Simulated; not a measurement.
A run. Input:

Input:
```yaml
crystal:
  lattice:
    - [0.0, 2.8532460824, 2.8532460824]
    - [2.8532460824, 0.0, 2.8532460824]
    - [2.8532460824, 2.8532460824, 0.0]
  atoms:
    - { symbol: Ta, position: [0.0, 0.0, 0.0] }
    - { symbol: Te, position: [0.5, 0.5, 0.5] }
kpoints:
  mp_grid: { grid: [12, 12, 12] }
basis: { xc_grid: 2 }
hamiltonian:
  xc: pbe
  pseudopotentials: { paw: { folder: ./paw }, kind: paw }
scf:
  occupations: { method: gaussian, width: 0.05 }
relax:
  f_tol: 0.01
  max_steps: 60
  cell: { stress_tol: 0.008 }
output: { eigenvalues: true }
```

Output (shortened):

```
Pseudopotential: Ta, paw, valence charge 13
Pseudopotential: Te, paw, valence charge 16
Functional definition: PBE
Crystal: 2 atoms, lattice volume = 46.457 Å³
Basis set: ecut = 420 eV, 893 PW (Γ), exchange–correlation on 54×54×54 points (8 copies of the dense FFT grid, shifted against one another)
Bands: 19, of which v1, the nominal top of the filled ones, is band 15 counted from 1 (14 counted from 0)
Symmetry: 48 space group operations
Space group: Fm-3m (ITA 225), of the structure as read, at distance tolerance 3.6e-5 Å
k-points: 72 of 1728
SCF iter   1: F=—  HF=-16912.051888 eV  |F-HF|=—  |Δ(HF+E_count)|=         —  Δρ=3.93e-2  dr2=1.37e0  ethr=3.10e-3  ⟨swp⟩=6.1  Hψ=7779  notcnv=0
preconditioner: auto → Kerker (q_TF=auto, 2.522 Å⁻¹)
SCF iter   2: F=—  HF=-16911.726732 eV  |F-HF|=—  |Δ(HF+E_count)|=   3.25e-1  Δρ=1.80e-2  dr2=2.32e-1  ethr=3.10e-3  ⟨swp⟩=2.3  Hψ=2257  notcnv=0  defer=11
SCF iter   3: F=—  HF=-16911.674585 eV  |F-HF|=—  |Δ(HF+E_count)|=   5.21e-2  Δρ=5.01e-3  dr2=1.07e-2  ethr=7.99e-4  ⟨swp⟩=2.8  Hψ=2059  notcnv=0  defer=11
SCF iter   4: F=—  HF=-16911.672846 eV  |F-HF|=—  |Δ(HF+E_count)|=   1.74e-3  Δρ=5.19e-4  dr2=1.24e-4  ethr=3.69e-5  ⟨swp⟩=2.2  Hψ=2517  notcnv=0  defer=16
SCF iter   5: F=—  HF=-16911.672827 eV  |F-HF|=—  |Δ(HF+E_count)|=   1.85e-5  Δρ=1.29e-4  dr2=6.91e-6  ethr=4.28e-7  ⟨swp⟩=2.4  Hψ=2014  notcnv=0  defer=16
SCF iter   6: F=—  HF=-16911.672828 eV  |F-HF|=—  |Δ(HF+E_count)|=   1.36e-6  Δρ=2.50e-5  dr2=2.05e-7  ethr=2.38e-8  ⟨swp⟩=2.9  Hψ=2285  notcnv=0  defer=16
SCF iter   7: F=-16911.672829 eV  HF=-16911.672829 eV  |F-HF|=4.77e-9  |Δ(HF+E_count)|=   1.58e-7  Δρ=4.45e-6  dr2=8.28e-9  ethr=3.45e-10  ⟨swp⟩=6.8  Hψ=5856  notcnv=0
SCF 1 converged in 7 iterations: F = -16911.672829 eV  dr2 = 8.28e-9
relax step   1: F+E_penalty+E_count = -16911.67282855 eV  Δ(F+E_penalty+E_count) = +0.000e0 eV  max|allowed force component| = 0.0 eV/Å  Δτ_max = 0.0000 Å  P = -0.413 GPa  Ω = 46.457 Å³  (7 SCF iters, dr2 threshold 1.00e-7 eV, accepted)
Crystal: 2 atoms, lattice volume = 45.952 Å³
iter 1 solved again at ethr=1.15e-6 eV; its pass at ethr=3.10e-3 eV (dr2=3.32e-4 eV) is discarded
SCF iter   1: F=—  HF=-16911.672571 eV  |F-HF|=—  |Δ(HF+E_count)|=         —  Δρ=7.55e-4  dr2=5.02e-4  ethr=1.15e-6  ⟨swp⟩=2.0  Hψ=8150  notcnv=0
preconditioner: auto → Kerker (q_TF=auto, 2.527 Å⁻¹)
SCF iter   2: F=—  HF=-16911.672458 eV  |F-HF|=—  |Δ(HF+E_count)|=   1.13e-4  Δρ=3.29e-4  dr2=8.75e-5  ethr=1.15e-6  ⟨swp⟩=2.0  Hψ=1632  notcnv=0
SCF iter   3: F=—  HF=-16911.672440 eV  |F-HF|=—  |Δ(HF+E_count)|=   1.83e-5  Δρ=5.45e-5  dr2=1.13e-6  ethr=3.02e-7  ⟨swp⟩=2.0  Hψ=1713  notcnv=0
SCF iter   4: F=-16911.672441 eV  HF=-16911.672441 eV  |F-HF|=1.72e-8  |Δ(HF+E_count)|=   4.60e-7  Δρ=1.62e-5  dr2=1.47e-7  ethr=6.90e-10  ⟨swp⟩=7.0  Hψ=6550  notcnv=0
SCF 2 converged in 4 iterations: F = -16911.672441 eV  dr2 = 1.47e-7
relax step   2: F+E_penalty+E_count = -16911.67244058 eV  Δ(F+E_penalty+E_count) = +3.880e-4 eV  max|allowed force component| = 0.0 eV/Å  Δτ_max = 0.0000 Å  P = +0.731 GPa  Ω = 45.952 Å³  energy of the carried Pulay correction = +9.800e-5 eV  (4 SCF iters, …
Crystal: 2 atoms, lattice volume = 46.273 Å³
iter 1 solved again at ethr=4.58e-7 eV; its pass at ethr=3.10e-3 eV (dr2=1.33e-4 eV) is discarded
SCF iter   1: F=—  HF=-16911.673156 eV  |F-HF|=—  |Δ(HF+E_count)|=         —  Δρ=4.83e-4  dr2=2.08e-4  ethr=4.58e-7  ⟨swp⟩=2.0  Hψ=8025  notcnv=0
preconditioner: auto → Kerker (q_TF=auto, 2.524 Å⁻¹)
SCF iter   2: F=—  HF=-16911.673109 eV  |F-HF|=—  |Δ(HF+E_count)|=   4.74e-5  Δρ=2.11e-4  dr2=3.63e-5  ethr=4.58e-7  ⟨swp⟩=2.0  Hψ=1645  notcnv=0
SCF iter   3: F=—  HF=-16911.673102 eV  |F-HF|=—  |Δ(HF+E_count)|=   6.31e-6  Δρ=3.07e-5  dr2=3.32e-7  ethr=1.25e-7  ⟨swp⟩=2.0  Hψ=1713  notcnv=0
SCF iter   4: F=—  HF=-16911.673103 eV  |F-HF|=—  |Δ(HF+E_count)|=   6.80e-7  Δρ=8.49e-6  dr2=3.76e-8  ethr=1.14e-9  ⟨swp⟩=2.4  Hψ=2125  notcnv=0
SCF iter   5: F=—  HF=-16911.673103 eV  |F-HF|=—  |Δ(HF+E_count)|=   6.46e-9  Δρ=3.42e-6  dr2=7.32e-9  ethr=1.30e-10  ⟨swp⟩=2.5  Hψ=2364  notcnv=0
SCF iter   6: F=—  HF=-16911.673103 eV  |F-HF|=—  |Δ(HF+E_count)|=   1.93e-9  Δρ=4.57e-7  dr2=9.18e-11  ethr=2.52e-11  ⟨swp⟩=2.0  Hψ=1697  notcnv=0
SCF iter   7: F=—  HF=-16911.673103 eV  |F-HF|=—  |Δ(HF+E_count)|=  6.91e-11  Δρ=7.72e-8  dr2=1.26e-12  ethr=3.17e-13 (applied; sched 1.00e-12)  ⟨swp⟩=2.6  Hψ=2281  notcnv=0
SCF iter   8: F=-16911.673103 eV  HF=-16911.673103 eV  |F-HF|=3.64e-12  |Δ(HF+E_count)|=  7.28e-12  Δρ=1.47e-8  dr2=6.36e-14  ethr=1.00e-12  ⟨swp⟩=5.6  Hψ=5469  notcnv=0
SCF 3 converged in 8 iterations: F = -16911.673103 eV  dr2 = 6.36e-14
relax step   3: F+E_penalty+E_count = -16911.67310299 eV  Δ(F+E_penalty+E_count) = -2.744e-4 eV  max|allowed force component| = 0.0 eV/Å  Δτ_max = 0.0000 Å  P = -0.004 GPa  Ω = 46.273 Å³  energy of the carried Pulay correction = +3.549e-5 eV  (8 SCF iters, accepted)
Crystal: 2 atoms, lattice volume = 46.273 Å³
iter 1 solved again at ethr=7.44e-8 eV; its pass at ethr=3.10e-3 eV (dr2=2.16e-5 eV) is discarded
SCF iter   1: F=—  HF=-16911.673062 eV  |F-HF|=—  |Δ(HF+E_count)|=         —  Δρ=4.39e-6  dr2=1.19e-9  ethr=7.44e-8  ⟨swp⟩=3.2  Hψ=11280  notcnv=0
preconditioner: auto → Kerker (q_TF=auto, 2.524 Å⁻¹)
SCF iter   2: F=—  HF=-16911.673064 eV  |F-HF|=—  |Δ(HF+E_count)|=   2.12e-6  Δρ=2.69e-6  dr2=6.00e-10  ethr=4.10e-12  ⟨swp⟩=3.3  Hψ=3286  notcnv=0
SCF iter   3: F=—  HF=-16911.673064 eV  |F-HF|=—  |Δ(HF+E_count)|=  3.20e-10  Δρ=4.50e-7  dr2=3.38e-11  ethr=2.07e-12  ⟨swp⟩=2.0  Hψ=2392  notcnv=0
SCF iter   4: F=—  HF=-16911.673064 eV  |F-HF|=—  |Δ(HF+E_count)|=    0.00e0  Δρ=1.48e-7  dr2=4.16e-12  ethr=1.17e-13 (applied; sched 1.00e-12)  ⟨swp⟩=2.0  Hψ=2337  notcnv=0
SCF iter   5: F=—  HF=-16911.673064 eV  |F-HF|=—  |Δ(HF+E_count)|=  7.28e-12  Δρ=5.51e-8  dr2=7.53e-13  ethr=1.44e-14 (applied; sched 1.00e-12)  ⟨swp⟩=2.0  Hψ=1776  notcnv=0
SCF iter   6: F=-16911.673064 eV  HF=-16911.673064 eV  |F-HF|=3.64e-12  |Δ(HF+E_count)|=    0.00e0  Δρ=1.38e-8  dr2=6.37e-14  ethr=1.00e-12  ⟨swp⟩=5.6  Hψ=5505  notcnv=0
SCF 4 converged in 6 iterations: F = -16911.673064 eV  dr2 = 6.37e-14
relax step   4: F+E_penalty+E_count = -16911.67306410 eV  Δ(F+E_penalty+E_count) = +3.889e-5 eV  max|allowed force component| = 0.0 eV/Å  Δτ_max = 0.0000 Å  P = -0.004 GPa  Ω = 46.273 Å³  stress off target by 3.54e-3 GPa  SCF on the basis re-selected at this …
basis re-selected at this cell: Δ(F+E_penalty+E_count) = +3.889e-5 eV, ΔP = +0.000 GPa vs the last step
the relaxation is at rest under the 48 symmetry operations that the run kept from its start: a minimum is not shown …
SCF converged after 6 iterations
Stability not checked: this state was not tested for a lower state beside it, because too few of the mixer's solves of this state at the end of the SCF gave a …
Free energy (F): -16911.673064 eV
Harris-Foulkes:  -16911.673064 eV  (|F-HF|=3.64e-12)
Internal energy: -16911.667659 eV  (E = F + TS)
E sigma→0 (E₀):  -16911.670362 eV
Entropy (-TS):   -0.005405 eV (-2.702 meV/atom)
Fermi energy:    15.419019 eV
--- Per-component energies (eV) ---
  E_band       = -343.072349
  E_kinetic    = 567.646044
  E_local      = -2030.471486  (includes V_loc(G=0)·N_el)
  E_nonlocal   = 56.027255
  E_hartree    = 950.892117
  E_xc         = -442.619461
  E_vxc        = -334.471804  (∫ρ·V_xc dr)
  E_paw        = -12978.700134  (= ΣΔE_a)
  E_vpaw       = -503.586790  (= ΣTr[D̂ρ^β])
  E_aug_tail   = 0.000195  (compensation charges beyond the density's cutoff)
  E_ewald      = -3034.442190
  E_smearing   = -0.005405  (= −TS)
  E_closure    = 0.000000  (closes the sum)
  Σ components = -16911.673064   (vs F -16911.673064, Δ=0.00e0)
  [band-id]    e_kinetic+e_local+e_nonlocal+2·e_hartree+e_vxc+e_vpaw+e_augmentation_tail = -343.072352   (vs E_band -343.072349, Δ=-2.72e-6)
--- Forces (eV/Å), atoms counted from 1 ---
  atom   1  Ta     0.00000000     0.00000000     0.00000000
  atom   2  Te     0.00000000     0.00000000     0.00000000
  max |Σ_I F_I| component: 0.0 eV/Å
--- Stress (GPa, compression-positive) ---
       -0.003545       0.000000       0.000000
        0.000000      -0.003545       0.000000
        0.000000       0.000000      -0.003545
  P = ⅓ Tr σ = -0.0035 GPa (-0.035 kbar)
--- Band table (eV; the first three rows and the last of 72) ---
  k-point 0: bands = ["-53.4742", "-22.7190", "-22.7190", "-22.6884", "-22.6884", "-22.6884", "-19.9649", "-19.9649", "-19.9649", "1.1126", "13.6174", "13.6174", "13.6174", "13.9676", "13.9676", "13.9676", "14.4268", "14.4268", "17.3791"]
  k-point 1: bands = ["-53.4742", "-22.7202", "-22.7202", "-22.6884", "-22.6882", "-22.6882", "-19.9682", "-19.9635", "-19.9635", "1.1988", "12.6446", "12.9273", "12.9273", "14.1104", "14.1104", "14.3979", "15.1863", "15.1863", "17.9746"]
  k-point 2: bands = ["-53.4740", "-22.7232", "-22.7232", "-22.6884", "-22.6877", "-22.6877", "-19.9774", "-19.9599", "-19.9599", "1.4492", "11.2905", "12.1239", "12.1239", "14.3592", "14.3592", "14.6286", "16.3588", "16.3588", "19.2052"]
  k-point 71: bands = ["-53.4729", "-22.7289", "-22.7181", "-22.6868", "-22.6868", "-22.6828", "-19.9951", "-19.9951", "-19.9676", "2.8652", "9.8725", "9.9741", "9.9741", "15.1811", "15.3461", "15.3461", "16.5140", "17.0252", "21.6122"]
--- Relaxed structure (3 steps of the walk, 2 accepted, 1 SCFs on fresh bases) ---
  F+E_penalty+E_count = -16911.67306410 eV   max|allowed force component| = 0.0 eV/Å   (the final SCF, on the basis selected at the relaxed cell)
  cell:  # Å, volume = 46.2734 Å³
    - [0.0, 2.8494891383940013, 2.8494891383940013]
    - [2.8494891383940013, 0.0, 2.8494891383940013]
    - [2.8494891383940013, 2.8494891383940013, 0.0]
  atoms:
    - { symbol: Ta, position: [1.0871240855642911e-47, -1.15107256118572e-47, -1.2789695124285778e-47] }
    - { symbol: Te, position: [0.5000000000000001, 0.5000000000000001, 0.5000000000000001] }
```

Cost: around 14 core-seconds (rough) on shared cores.

The start of the workflow was typed in or built on a structure type; neither database checked (COD, Materials Project) lists it. Whether it is the stable phase at ambient conditions was not checked. Symmetry was held in the PBE relaxation; its stability against distortions is not shown here. The run is not spin-polarised. Its formation energy is positive at this level, so the cell may be metastable or incomplete. Spin–orbit coupling is left out wherever it is not named.

Potentials: the earlier of the program's two PAW sets.

The program is a plane-wave DFT code.
